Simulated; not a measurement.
Unnamed-code input:

Unnamed-code input:
```yaml
crystal:
  lattice:
    - [-3.1092435913, 3.1092435913, 5.9395769852]
    - [3.1092435913, -3.1092435913, 5.9395769852]
    - [3.1092435913, 3.1092435913, -5.9395769852]
  atoms:
    - { symbol: Cd, position: [0.0, 0.0, 0.0] }
    - { symbol: Ga, position: [0.25, 0.75, 0.5] }
    - { symbol: Ga, position: [0.5, 0.5, 0.0] }
    - { symbol: Te, position: [0.1179924538, 0.5893472457, 0.981872329] }
    - { symbol: Te, position: [0.4106527543, 0.3925250833, 0.5286452081] }
    - { symbol: Te, position: [0.6074749167, 0.1361201248, 0.018127671] }
    - { symbol: Te, position: [0.8638798752, 0.8820075462, 0.4713547919] }
kpoints:
  mp_grid: { grid: [6, 6, 6] }
hamiltonian:
  xc: r2scan
  pseudopotentials: { kind: paw }
scf:
  occupations: { method: gaussian, width: 0.01 }
relax:
  f_tol: 0.01
  max_steps: 60
  cell: { stress_tol: 0.008 }
output: { eigenvalues: true }
```

Output (shortened):

```
Relaxation: its limit of steps is 60 (relax.max_steps)
Pseudopotentials: kind: paw
Pseudopotential: Cd, paw, valence charge 20
Pseudopotential: Ga, paw, valence charge 13
Pseudopotential: Te, paw, valence charge 16
Functional definition: r2SCAN
Crystal: 7 atoms, lattice volume = 229.681 Å³
Basis set: ecut = 500 eV, 5865 PW (Γ), exchange–correlation on 216×216×216 points (64 copies of the dense FFT grid, shifted against one another)
Bands: 66, of which v1, the nominal top of the filled ones, is band 55 counted from 1 (54 counted from 0)
Symmetry: 4 space group operations
Space group: I-4 (ITA 82), of the structure as read, at distance tolerance 6.1e-5 Å
k-points: 36 of 216 (time reversal used)
PAW frozen core: Cd, regenerated for the run's functional
PAW frozen core: Ga, regenerated for the run's functional
PAW frozen core: Te, regenerated for the run's functional
Initial wavefunctions: pseudopotential atomic-orbital guess
Eigensolver: davidson
Functional: x = r2scan, c = r2scan; τ floored in thin density (d = 2e-4 eV/Å³)
all-band conjugate gradients solve this SCF's bands
SCF 1 converged in 7 iterations: F = -43831.315926 eV  dr2 = 8.75e-8
relax step   1: F+E_penalty+E_count = -43831.31592634 eV  Δ(F+E_penalty+E_count) = +0.000e0 eV  max|allowed force component| = 3.004e-3 eV/Å  Δτ_max = 0.0000 Å  P = +0.009 GPa  Ω = 229.681 Å³  (7 SCF iters, dr2 threshold 1.00e-7 eV, accepted)
density extrapolation: transplant  |δρ|_rms = 2.606e-2 e/Å³  SAD shift = 2.819e-3 e/Å³
Crystal: 7 atoms, lattice volume = 229.706 Å³
Initial density: handed on by an earlier stage of this run
Initial wavefunctions: those handed on with the density
SCF 2 converged in 6 iterations: F = -43831.315929 eV  dr2 = 3.83e-10
relax step   2: F+E_penalty+E_count = -43831.31592857 eV  Δ(F+E_penalty+E_count) = -2.226e-6 eV  max|allowed force component| = 4.169e-3 eV/Å  Δτ_max = 0.0012 Å  P = -0.006 GPa  Ω = 229.706 Å³  energy of the carried Pulay correction = -5.068e-6 eV  (6 SCF …
density extrapolation: transplant  |δρ|_rms = 2.605e-2 e/Å³  SAD shift = 1.888e-3 e/Å³
Crystal: 7 atoms, lattice volume = 229.748 Å³
SCF 3 converged in 6 iterations: F = -43831.315928 eV  dr2 = 1.31e-10
relax step   3: F+E_penalty+E_count = -43831.31592785 eV  Δ(F+E_penalty+E_count) = +7.201e-7 eV  max|allowed force component| = 5.278e-4 eV/Å  Δτ_max = 0.0008 Å  P = -0.004 GPa  Ω = 229.748 Å³  energy of the carried Pulay correction = -1.319e-5 eV  (6 SCF …
Crystal: 7 atoms, lattice volume = 229.748 Å³
Initial wavefunctions: pseudopotential atomic-orbital guess (no wavefunctions were taken with the density)
SCF 4 converged in 5 iterations: F = -43831.315941 eV  dr2 = 9.13e-13
relax step   4: F+E_penalty+E_count = -43831.31594106 eV  Δ(F+E_penalty+E_count) = -1.321e-5 eV  max|allowed force component| = 5.262e-4 eV/Å  Δτ_max = 0.0000 Å  P = -0.004 GPa  Ω = 229.748 Å³  stress off target by 7.74e-3 GPa  SCF on the basis re-selected at …
SCF converged after 5 iterations
Stability not checked: this state was not tested for a lower state beside it, because too few of the mixer's solves of this state at the end of the SCF gave a …
Free energy (F): -43831.315941 eV
Harris-Foulkes:  -43831.315941 eV  (|F-HF|=0.00e0)
Internal energy: -43831.315941 eV  (E = F + TS)
E sigma→0 (E₀):  -43831.315941 eV
Fermi energy:    7.328714 eV
--- Per-component energies (eV) ---
  E_band       = -1895.648952
  E_kinetic    = 1454.037642
  E_local      = -14224.205373  (includes V_loc(G=0)·N_el)
  E_nonlocal   = -351.683075
  E_hartree    = 7482.372268
  E_xc         = -751.542882
  E_vxc        = -808.485637  (∫ρ·V_xc dr)
  E_paw        = -26861.838766  (= ΣΔE_a)
  E_vpaw       = -2980.906059  (= ΣTr[D̂ρ^β])
  E_aug_tail   = -0.000231  (compensation charges beyond the density's cutoff)
  E_vtau       = 50.849204  (kinetic-family band-sum trace: ∫τ·v_τ [+ j·A + Jᵃ·Aᵃ] dr)
  E_ewald      = -10577.724036
  E_core_change = -0.731489  (= ΣΔE_core)
  E_smearing   =  0.000000  (= −TS)
  E_closure    =  0.000000  (closes the sum)
  Σ components = -43831.315941   (vs F -43831.315941, Δ=0.00e0)
--- Forces (eV/Å), atoms counted from 1 ---
  atom   1  Cd     0.00000000     0.00000000     0.00000000
  atom   2  Ga     0.00000000     0.00000000     0.00000000
  atom   3  Ga     0.00000000     0.00000000     0.00000000
  atom   4  Te     0.00002005     0.00044032     0.00052615
  atom   5  Te     0.00044032    -0.00002005    -0.00052615
  atom   6  Te    -0.00002005    -0.00044032     0.00052615
  atom   7  Te    -0.00044032     0.00002005    -0.00052615
  max |Σ_I F_I| component: 1.53e-17 eV/Å
--- Stress (GPa, compression-positive) ---
       -0.002635       0.000000       0.000000
        0.000000      -0.002635       0.000000
        0.000000       0.000000      -0.007744
  P = ⅓ Tr σ = -0.0043 GPa (-0.043 kbar)
  The stress holds the Pulay correction. Without it, at fixed plane waves, as pw.x and ABINIT print it: P = -0.0352 GPa
  The stress includes an estimate of the error left by incomplete SCF convergence (largest component  0.0000 GPa …
--- Band table (eV; the first three rows and the last of 36) ---
  k-point 0: bands = ["-98.4355", "-58.5962", "-58.5802", "-58.5802", "-30.4393", "-30.4386", "-30.4376", "-30.4376", "-30.4361", "-30.4355", "-30.4354", "-30.4354", "-30.3611", "-30.3602", "-30.3602", "-30.3601", "-30.3290", "-30.3284", "-30.3279", …
  k-point 1: bands = ["-98.4355", "-58.5962", "-58.5802", "-58.5802", "-30.4391", "-30.4385", "-30.4377", "-30.4376", "-30.4361", "-30.4356", "-30.4355", "-30.4353", "-30.3610", "-30.3603", "-30.3602", "-30.3601", "-30.3289", "-30.3284", "-30.3280", …
  k-point 2: bands = ["-98.4355", "-58.5962", "-58.5802", "-58.5802", "-30.4387", "-30.4383", "-30.4379", "-30.4378", "-30.4360", "-30.4358", "-30.4357", "-30.4353", "-30.3607", "-30.3604", "-30.3603", "-30.3602", "-30.3289", "-30.3283", "-30.3281", …
  k-point 35: bands = ["-98.4355", "-58.5962", "-58.5802", "-58.5802", "-30.4392", "-30.4391", "-30.4374", "-30.4374", "-30.4361", "-30.4356", "-30.4356", "-30.4351", "-30.3610", "-30.3602", "-30.3602", "-30.3602", "-30.3292", "-30.3282", "-30.3279", …
  band table: 66 of 66 bands, residual norms ≤ 1.0e-3 eV
--- Relaxed structure (3 steps of the walk, 3 accepted, 1 SCFs on fresh bases) ---
  F+E_penalty+E_count = -43831.31594106 eV   max|allowed force component| = 5.262e-4 eV/Å   (the final SCF, on the basis selected at the relaxed cell)
to start a new deck from the relaxed geometry:
  cell:  # Å, volume = 229.7482 Å³
    - [-3.1105090054835762, 3.1105090054835762, 5.936482634526293]
    - [3.1105090054835762, -3.1105090054835762, 5.936482634526293]
    - [3.1105090054835762, 3.1105090054835762, -5.936482634526293]
  atoms:
    - { symbol: Cd, position: [0.0, 0.0, 0.0] }
    - { symbol: Ga, position: [0.25, 0.7499999999999999, 0.5] }
    - { symbol: Ga, position: [0.49999999999999994, 0.49999999999999994, 0.0] }
    - { symbol: Te, position: [0.11798394459850625, 0.589335329819999, 0.9819463097949115] }
    - { symbol: Te, position: [0.41066467018000113, 0.3926109799749125, 0.5286486147785074] }
    - { symbol: Te, position: [0.6073890200250874, 0.13603763480359474, 0.01805369020508868] }
    - { symbol: Te, position: [0.863962365196405, 0.8820160554014936, 0.47135138522149267] }
```

Cost: very roughly 7 core-minutes on shared cores.

The workflow started from a Materials Project entry (that database holds measured and hypothetical structures alike); the Crystallography Open Database files this formula in space group No. 82, but the cells were not matched. Whether it is the stable phase at ambient conditions was not checked. The cell was relaxed with r²SCAN under the symmetry of its start; whether a distortion lowers the energy is not shown. Scalar-relativistic: spin–orbit coupling is off unless named, which matters more the heavier the elements.

Potentials: the later of the program's two PAW sets.

The unnamed code is a plane-wave DFT program.
